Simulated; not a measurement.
The elements of this relaxed trial crystal are hidden behind letters.

```
lattice vectors (Å)
   3.4284    0.0000    0.0000
   0.0000    7.0399    0.0000
   0.0000    0.0000    4.9709
fractional positions
X 0.5000 0.7333 0.1522
X 0.5000 0.2667 0.1522
X 0.0000 0.7667 0.8478
X 0.0000 0.2333 0.8478
X 0.0000 0.5000 0.5584
X 0.5000 0.0000 0.4416
Z 0.5000 0.5000 0.3494
Z 0.0000 0.0000 0.6506
```

Computed with an electronic-structure code, DFT PBE, scalar-relativistic, plane waves, PAW. Settings of the last relaxation (8-atom cell): 420 eV, 12×6×8 k points, Gaussian smearing of 0.10 eV, no spin polarisation.

| Quantity | Value |
| --- | --- |
| Space group | Pmmn (No. 59) |
| Conventional cell | a = 3.428 Å, b = 7.040 Å, c = 4.971 Å |
| Volume per atom | 15.00 Å³ |
| Density | 2.66 g/cm³ |
| Formation energy | +0.18 eV/atom |
| Gap on the 12×6×8 mesh of the 8-atom cell | 0 eV (a metal) |

Energies are uncorrected and count from the elements' standard states at the same level.

Q: X is a p-block element of period 3 and Z is a p-block element of period 2. Which elements are they?

A: X = Si, Z = C, so the formula is Si3C. Density times volume gives a mean mass of 2.66 × 15.00/1.6605 = 24.0 u per atom, and this set has 24.1 u. Among the elements that the hints allow, noble gases aside, only these give it. Si on a site of symmetry m has 1 C at 1.91 Å and 3 Si at 2.30–2.37 Å; around Si on a site of symmetry mm2 lie 2 C at 2.00 Å and 2 Si at 2.37 Å; C is surrounded by 4 Si at 1.91–2.00 Å.

A structure relaxed within its symmetry needn't be a true minimum.

Wall times with 8 atoms in the input, where recorded: PBE single point (3 runs), 3.5 to 21 s each; PBE cell relaxation (3 runs), 21 s to 1.9 min each. They ran on one thread of Arm Neoverse V2. Launch command: `dft run input.yaml --threads 1 --pin off --max-ram 2560MiB --backend cpu --events-out ev --progress --plain --runs-dir out`. This isn't a like-for-like benchmark. The hosts were shared, and the program was a development build.
